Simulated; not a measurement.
# Calculated with an electronic-structure code: HfPt$_{3}$, relaxation

Run with:

```bash
dft run input.yaml --threads 2 --pin off --max-ram 3584MiB --backend cpu --events-out ev --progress --plain --runs-dir out
```

Input:

```yaml
crystal:
  lattice:
    - [4.011051, 0.0, 0.0]
    - [0.0, 4.011051, 0.0]
    - [0.0, 0.0, 4.011051]
  atoms:
    - { symbol: Hf, position: [0.0, 0.0, 0.0] }
    - { symbol: Pt, position: [0.0, 0.5, 0.5] }
    - { symbol: Pt, position: [0.5, 0.0, 0.5] }
    - { symbol: Pt, position: [0.5, 0.5, 0.0] }
  symmetry: { tolerance: 0.0003 }
kpoints:
  mp_grid: { grid: [6, 6, 6], shift: [0, 0, 0] }
magnetization:
  spin_polarized: false
scf:
  occupations: { method: fermi_dirac, width: 0.05 }
  lower_state_search: "off"
hamiltonian:
  pseudopotentials: { kind: paw }
  xc: r2scan
basis:
  ecutwfc: 500
  fft_grid_basis: typed
relax:
  max_steps: 40
  cell: { p_target: 0.0 }
  f_tol: 0.03
output:
  forces: true
  stress: true
  eigenvalues: true
  bader: true
  populations: true
  elf: true
  write_potential: true
  volumetric_format: npy
  dos:
    e_range: [-12, 8]
    de: 0.05
    projected: { site_lists: { Hf: [Hf], Pt: [Pt] } }
checkpoint:
  read: saved_state
```

Origin of the cell: a known structure type with other elements, at an estimated volume, so it need not be a known compound.

The saved state is a converged single point of the same cell.

Steps («new basis» is an SCF on plane waves selected anew at the same cell):

| step | ΔF (meV/atom) | max force component (eV/Å) | P (GPa) | volume (Å³) | SCF iterations | step was |
| --- | --- | --- | --- | --- | --- | --- |
| 1 | 0.0 | 0.000 | -0.84 | 64.53 | 7 | accepted |
| 2 | 0.8 | 0.000 | 2.29 | 63.74 | 6 | rejected |
| 3 | -0.2 | 0.000 | -0.01 | 64.32 | 9 | accepted |
| 4 | -0.1 | 0.000 | -0.02 | 64.32 | 4 | new basis |

Before:

Space group Pm-3m (No. 221); the run's cell has a = 4.011 Å, b = 4.011 Å, c = 4.011 Å, α = 90.00°, β = 90.00°, γ = 90.00°. Shortest distances: Hf–Pt 2.84 Å, Pt–Pt 2.84 Å.

After:

Space group Pm-3m (No. 221); the run's cell has a = 4.007 Å, b = 4.007 Å, c = 4.007 Å, α = 90.00°, β = 90.00°, γ = 90.00°. Shortest distances: Hf–Pt 2.83 Å, Pt–Pt 2.83 Å.

```
CELL_PARAMETERS angstrom
4.00664 0.00000 0.00000
0.00000 4.00664 0.00000
0.00000 0.00000 4.00664
ATOMIC_POSITIONS crystal
Hf 0.00000 0.00000 0.00000
Pt 0.00000 0.50000 0.50000
Pt 0.50000 0.00000 0.50000
Pt 0.50000 0.50000 0.00000
```

```
Free energy lowered by  : 0.1 meV/atom
Volume change           : -0.33 %
Final pressure          : -0.02 GPa
Relaxation steps listed : 4
```

Caveats: no moments, though an odd count or open d shells may carry them; no spin-orbit coupling, though heavy elements are present; the relaxation held the start's symmetry, so the end may be a saddle point.

The run took 26 s on 2 threads of Intel(R) Xeon(R) Platinum 8375C CPU @ 2.90GHz (Ice Lake) (shared host), peak memory 0.57 GiB, from a saved density.
